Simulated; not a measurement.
LiCoO2:
```
CELL_PARAMETERS angstrom
      1.42445     0.82241     4.67317
     -1.42445     0.82241     4.67317
      0.00000    -1.64481     4.67317
ATOMIC_POSITIONS crystal
  Li 0.00000 0.00000 0.00000
  Co 0.50000 0.50000 0.50000
  O  0.23905 0.23905 0.23905
  O  0.76095 0.76095 0.76095
```

Relaxed with PBE. Special points in fractions of this cell's reciprocal vectors: Γ (0.000, 0.000, 0.000); T (0.500, 0.500, 0.500); H2 (0.813, 0.187, 0.500); H0 (0.500, -0.187, 0.187); L (0.500, 0.000, 0.000); S0 (0.344, -0.344, 0.000); S2 (0.656, 0.000, 0.344); F (0.500, 0.000, 0.500).

### Question
List the band energies nearest the valence-band maximum at these points for DFT-PBE with PAW potentials.

### Answer
In eV from the valence-band maximum; about four levels below and three above (degenerate sets whole), none deeper than 8.9 eV; … stands for higher levels left out; points with the same levels are listed once.

| k | below | above |
|---|---|---|
| Γ | -2.20 -2.20 -1.23 -1.23 -0.26 | 1.97 1.97 … |
| T | -2.27 -2.27 -1.23 -1.23 -0.16 | 1.99 1.99 … |
| H2 | -3.69 -0.93 -0.35 -0.29 | 1.45 1.46 … |
| L | -3.49 -1.10 -0.63 -0.30 | 1.44 1.79 … |
| S0 | -3.78 -0.93 -0.33 -0.30 | 1.45 1.48 … |
| F | -3.43 -1.31 -0.63 -0.32 | 1.84 1.98 … |

Space group R-3m. The first step of the workflow began from a Materials Project structure, measured or hypothetical; the Crystallography Open Database files this formula in space group No. 166, but the cells were not matched. Its standing as an ambient phase is unchecked. The cell was relaxed with PBE under the symmetry of its start; whether a distortion lowers the energy is not shown. The run is not spin-polarised. No Hubbard U is applied.

Potentials: the later of the program's two PAW sets.
